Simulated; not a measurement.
Relaxed-ion elastic tensor of SiO$_{2}$ in space group C2/c (No. 15; Si on 8f, O on 8f, O on 4e, O on 4d) in GPa (Voigt order), PBEsol (plane waves, PAW); density 2.21 g/cm³, 15.04 Å³ per atom.

```
 75.0    1.9   25.4    0.0   -8.3    0.0
  1.9   76.1  -38.8    0.0  -22.4    0.0
 25.4  -38.8   51.7    0.0    7.4    0.0
  0.0    0.0    0.0   31.1    0.0    3.5
 -8.3  -22.4    7.4    0.0   32.7    0.0
  0.0    0.0    0.0    3.5    0.0   16.5
```

Question: Is the crystal mechanically stable?

Answer: Yes: the smallest eigenvalue of C is 14.4 GPa.

Question: Work out the Voigt, Reuss and Hill averages.

Answer: K_V = 20.0, K_R = 10.6, K_H = 15.3; G_V = 30.4, G_R = 19.5, G_H = 24.9 GPa.

Question: Give Young's modulus, Poisson's ratio, Pugh's ratio and the universal anisotropy index.

Answer: E = 9KG/(3K + G) = 48.4 GPa; ν = -0.03; K/G = 0.61 (brittle by the Pugh limit of 1.75); A_U = 5G_V/G_R + K_V/K_R − 6 = 3.68.

Question: Estimate the sound speeds and the Debye temperature.

Answer: v_l = √((K + 4G/3)/ρ) = 4680 m/s, v_t = √(G/ρ) = 3360 m/s, mean 3630 m/s; Θ = (h/k)(3n/4πV)^(1/3) v_m = 438 K.

Question: How much does each axis shrink under pressure?

Answer: Linear compressibilities β_i = Σ_j S_ij (j = 1 to 3): x -3.6, y 46, z 53 per TPa.

The workflow started from a Materials Project entry (that database holds measured and hypothetical structures alike); the Crystallography Open Database files this formula in space group No. 15, but the cells were not matched. It is not the phase usual at ambient conditions (space group No. 92, 152, 154). Symmetry was held in the PBEsol relaxation; of distortions, only those at the zone centre were tested.

Potentials: the later of the program's two PAW sets.
